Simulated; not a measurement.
**The Ti–C system**

All numbers below come from an electronic-structure code, DFT PBE+D3(BJ), scalar-relativistic, plane waves, PAW. All cells share a 420 eV cutoff and Γ-centred k meshes spaced at most about 0.3 Å⁻¹ (about 0.25 or finer for metals, 2π included). No spin polarisation.

The zero of energy is the elements' standard structures at the same level; no fitted shifts are applied.

All energies are static (0 K, no zero-point motion). The k mesh leaves some 4 meV/atom of noise in the energy of each metallic cell.

Database cells and invented structures were relaxed alike (other known phases may be missing); the table has the lowest at each composition. Materials Project cells can be hypothetical. The lowest database cell of Ti (-0.014) lies slightly below the reference, and the hull starts from that value.

```json
{"phase": "Ti2C", "lowest structure": "Fd-3m (No. 227)", "reached from": "a Materials Project cell", "V (Å³/atom)": "12.9", "ΔE_f (eV/atom)": "-0.677", "above hull (eV/atom)": "0.000", "gap on mesh (eV)": "0.00"}
{"phase": "Ti8C5", "lowest structure": "R-3m (No. 166)", "reached from": "a Materials Project cell", "V (Å³/atom)": "12.0", "ΔE_f (eV/atom)": "-0.773", "above hull (eV/atom)": "0.000", "gap on mesh (eV)": "0.00"}
{"phase": "TiC", "lowest structure": "Fm-3m (No. 225)", "reached from": "a cell as deposited in COD", "V (Å³/atom)": "9.9", "ΔE_f (eV/atom)": "-0.903", "above hull (eV/atom)": "0.000", "gap on mesh (eV)": "0.00"}
{"phase": "TiC8", "lowest structure": "P6/mmm (No. 191)", "reached from": "Ti between graphite sheets, stage 1", "V (Å³/atom)": "8.8", "ΔE_f (eV/atom)": "0.176", "above hull (eV/atom)": "0.377", "gap on mesh (eV)": "0.00"}
```

On the hull of the phases computed: Ti2C, Ti8C5, TiC. The deepest is TiC at -0.903 eV/atom. Within 10 meV/atom of the hull, too near to call: Ti2C.

TiC8 in this cell would release 0.38 eV/atom by parting into 77.8 % C + 22.2 % TiC (shares of atoms). Some structure types and database cells were kept out of the candidates from the start, so a known form may be missing.
